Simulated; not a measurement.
# How far is this BaHfH₆ from the hull?

These are results of DFT PBE, scalar-relativistic, plane waves, PAW, not measurements. All cells share a 420 eV cutoff and Γ-centred k meshes spaced at most about 0.3 Å⁻¹ (about 0.25 or finer for metals, 2π included). No spin polarisation.

Energies over the elements count from the elements' standard structures at the same level (H₂ as a molecule), with no fitted energy shifts.

These are static total energies at zero pressure. These runs have no spin–orbit coupling, which can matter for Hf. With hydrogen, zero-point motion can shift formation energies by some tens of meV/atom.

The competitors are the elements and 3 reference phases of this chemical system (from databases or known types: BaH2, HfH2, HfH3), relaxed at the same level; other known phases may be missing.

The candidate was reached from: KAsF6 type (R-3m).

```yaml
crystal:
  lattice:
    - [3.62583, 2.09338, 2.46172]
    - [-3.62583, 2.09338, 2.46172]
    - [0.00000, -4.18675, 2.46172]
  atoms:
    - { symbol: Ba, position: [0.50000, 0.50000, 0.50000] }
    - { symbol: Hf, position: [0.00000, 0.00000, 0.00000] }
    - { symbol: H, position: [0.70861, 0.06138, 0.70861] }
    - { symbol: H, position: [0.06138, 0.70861, 0.70861] }
    - { symbol: H, position: [0.29139, 0.29139, 0.93862] }
    - { symbol: H, position: [0.93862, 0.29139, 0.29139] }
    - { symbol: H, position: [0.29139, 0.93862, 0.29139] }
    - { symbol: H, position: [0.70861, 0.70861, 0.06138] }
```

Question: Where does it stand against these competitors?

Answer: Not stable. Its formation energy is -0.119 eV/atom. The lowest competing mixture at this composition is this:

```tsv
phase	space group	source	share of atoms	ΔE_f (eV/atom)
H₂ gas	-	element	0.2500	0.000
BaH2	Pnma (No. 62)	Materials Project	0.3750	-0.511
HfH2	I4/mmm (No. 139)	COD	0.3750	-0.473
```

The mixture lies at -0.369 eV/atom, and the candidate lies 0.25 eV/atom above it. The candidate matches no cell in the subsets of the Crystallography Open Database and the Materials Project at hand. Such a cell could exist only far from equilibrium. Shaken at random and relaxed again it fell by 233 meV/atom, so it probably isn't a firm minimum.
